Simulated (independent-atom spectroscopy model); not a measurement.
**X-ray reflectivity of Ru / Si**

Calculated: specular X-ray reflectivity by Parratt recursion with Névot-Croce roughness and Henke factors; no beam divergence or background; θ is the grazing angle of incidence, not 2θ. Photon energy 6930.3 eV; layers from the top.

```csv
layer,density (g/cm³),thickness (nm),roughness of its top (nm)
Ru,10.58,7.41,1
Si,2.33,substrate,0.21
```

(θ (°), log₁₀ R): (0.100, -0.02), (0.150, -0.03), (0.200, -0.04), (0.250, -0.06), (0.300, -0.09), (0.350, -0.14), (0.400, -0.19), (0.450, -0.27), (0.500, -0.38), (0.550, -0.52), (0.600, -0.72), (0.650, -0.98), (0.700, -1.31), (0.750, -1.76), (0.800, -2.42), (0.850, -4.02), (0.900, -3.15), (0.950, -2.61), (1.000, -2.41), (1.050, -2.35), (1.100, -2.37), (1.150, -2.45), (1.200, -2.58), (1.250, -2.76), (1.300, -2.97), (1.350, -3.23), (1.400, -3.49), (1.450, -3.67), (1.500, -3.70), (1.550, -3.63), (1.600, -3.57), (1.650, -3.53), (1.700, -3.53), (1.750, -3.56), (1.800, -3.62), (1.850, -3.69), (1.900, -3.78), (1.950, -3.87), (2.000, -3.96), (2.050, -4.04), (2.100, -4.10), (2.150, -4.14), (2.200, -4.17), (2.250, -4.20), (2.300, -4.23), (2.350, -4.26), (2.400, -4.30), (2.450, -4.34), (2.500, -4.39), (2.550, -4.43)

The reflectivity stays below one half from 0.5° on. Away from its ends the grid shows 2 minima deeper than 0.02 in log₁₀ R, and log₁₀ R is -4.4 at 2.55°.
